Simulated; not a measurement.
Given:

B:
```yaml
crystal:
  lattice:
    - [2.43812, 1.40765, 4.16627]
    - [-2.43812, 1.40765, 4.16627]
    - [0.00000, -2.81530, 4.16627]
  atoms:
    - { symbol: B, position: [0.01062, 0.65382, 0.01062] }
    - { symbol: B, position: [0.98938, 0.34618, 0.98938] }
    - { symbol: B, position: [0.01062, 0.01062, 0.65382] }
    - { symbol: B, position: [0.98938, 0.98938, 0.34618] }
    - { symbol: B, position: [0.65382, 0.01062, 0.01062] }
    - { symbol: B, position: [0.34618, 0.98938, 0.98938] }
    - { symbol: B, position: [0.22159, 0.62980, 0.22159] }
    - { symbol: B, position: [0.77841, 0.37020, 0.77841] }
    - { symbol: B, position: [0.22159, 0.22159, 0.62980] }
    - { symbol: B, position: [0.77841, 0.77841, 0.37020] }
    - { symbol: B, position: [0.62980, 0.22159, 0.22159] }
    - { symbol: B, position: [0.37020, 0.77841, 0.77841] }
```

This is the PBEsol-relaxed structure. Cartesian axes are those of the cell as given.

**Question.** All from the unnamed program at the PBEsol level (PAW), unless another level is named. Estimate the bulk modulus (Birch–Murnaghan fit).

**Answer.** 217 GPa.

**Question.** Next, the elastic constants (relaxed ions, GPa)?

**Answer.** C11 = 471, C12 = 113, C13 = 46.8, C14 = 25.1, C33 = 612, C44 = 206.

Space group R-3m (α-B12). Symmetry was held in the PBEsol relaxation.

Potentials: the earlier of the program's two PAW sets. The files were generated under PBE; for other functionals the program regenerates the frozen cores, and for LDA and PBEsol the local potential too.
